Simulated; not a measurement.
**Energy landscape near a Zr3Ag structure**

Theory: DFT PBEsol, scalar-relativistic, plane waves, PAW.

Cutoff 420 eV; k points 10×10×10 on the computed 4-atom cell (Γ-centred); Gaussian smearing, width 0.10 eV; no spin polarisation.

Reference cell:

```
CELL_PARAMETERS angstrom
4.56600 0.00000 0.00000
0.00000 4.56600 0.00000
0.00000 0.00000 3.98600
ATOMIC_POSITIONS crystal
Zr 0.50000 0.50000 0.00000
Zr 0.00000 0.50000 0.50000
Zr 0.50000 0.00000 0.50000
Ag 0.00000 0.00000 0.00000
```

Each variant moves atoms of this cell by the vectors given, if any (Å), and then applies a symmetric strain (tensor components, Cartesian axes). The reference cell isn't relaxed at this level. Energies are per atom at zero smearing, counted from the lowest variant. Pressure is positive in compression.

1. strain (xx yy zz yz xz xy, %) 1.24 1.24 -4.76 0.00 0.00 0.00
2. strain (xx yy zz yz xz xy, %) -1.37 -1.37 -4.37 0.00 0.00 0.00
3. strain (xx yy zz yz xz xy, %) 5.88 5.88 -3.12 0.00 0.00 0.00; moves: Zr1 (0.000, 0.000, 0.413); Zr2 (0.000, 0.000, -0.076); Zr3 (0.000, 0.000, -0.076); Ag4 (0.000, 0.000, -0.261)

| result | ΔE (meV/atom) | P (GPa) | largest force (eV/Å) |
| --- | --- | --- | --- |
| A | 239.9 | -6.68 | 2.36 |
| B | 19.2 | 6.56 | 0.00 |
| C | 0.0 | 0.70 | 0.00 |

Task: Which variant gave which result?

Result: A is 3, B is 2, C is 1. The pressure falls as the cell grows: from the smallest volume to the largest the variants are 2, 1, 3.

Cost: 3 timed runs behind this (PBEsol single point; inputs of 4 atoms) needed 4.4 to 9.2 s of wall time each, on one thread (processor not recorded). The program was a development build.
